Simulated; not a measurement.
CdF$_{2}$, in the lowest of the structures calculated here: Fm-3m (No. 225), cF12, fluorite type; a = 5.384 Å, b = 5.384 Å, c = 5.384 Å, α = 90.00°, β = 90.00°, γ = 90.00°; Cd 4a (0.000, 0.000, 0.000); F 8c (0.250, 0.250, 0.250). Method: PBEsol (plane waves to 420 eV, PAW, scalar-relativistic). Element references, the lowest calculated here: Cd (P6₃/mmc), F (R-3m, a generated molecular cell); gases are represented by their molecular solids.

Estimate the formation energy of this Fm-3m form of CdF2 from the elements that PBEsol returns for this input.

-2.16 eV/atom.

Static energies, no anion corrections, no zero-point energy. Values are rounded to 0.01 eV/atom. The compounds carry no spin polarisation.
